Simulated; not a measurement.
TiPbO3:
```
CELL_PARAMETERS angstrom
      3.83884     0.00000     0.00000
      0.00000     3.83884     0.00000
      0.00000     0.00000     4.78169
ATOMIC_POSITIONS crystal
  Pb 0.00000 0.00000 0.95738
  Ti 0.50000 0.50000 0.51633
  O  0.50000 0.50000 0.15244
  O  0.50000 0.00000 0.62752
  O  0.00000 0.50000 0.62752
```

Relaxed with PBE. Special points in fractions of this cell's reciprocal vectors: Γ (0.000, 0.000, 0.000); X (0.000, 0.500, 0.000); M (0.500, 0.500, 0.000); Z (0.000, 0.000, 0.500); R (0.000, 0.500, 0.500); A (0.500, 0.500, 0.500).

Q: List the band energies nearest the valence-band maximum at these points for DFT-PBE with PAW potentials.

A: In eV from the valence-band maximum; about four levels below and three above (degenerate sets whole), none deeper than 8.9 eV; points with the same levels are listed once.

| k | below | above |
|---|---|---|
| Γ | -2.35 -2.16 -1.17 -1.17 | 1.97 3.84 3.84 |
| X | -2.46 -2.17 -2.15 0.00 | 2.89 3.20 3.43 |
| M | -2.78 -2.78 -2.44 -2.32 -0.37 | 2.82 3.26 3.34 3.34 |
| Z | -2.20 -1.32 -1.23 -1.23 | 1.97 2.72 4.02 4.02 |
| R | -2.39 -1.93 -1.40 -0.91 | 3.04 3.51 4.04 |
| A | -3.20 -1.23 -1.23 -0.38 | 2.98 2.98 3.65 |

Space group P4mm. Its axis ratio c/a = 1.25 departs by over 6 % from that of the usual cell of this phase: another minimum, or an error of the functional. The cell was relaxed with PBE under the symmetry of its start; phonons on a q-mesh show no instability. The run is not spin-polarised. Spin–orbit coupling is left out wherever it is not named.

Potentials: the later of the program's two PAW sets.
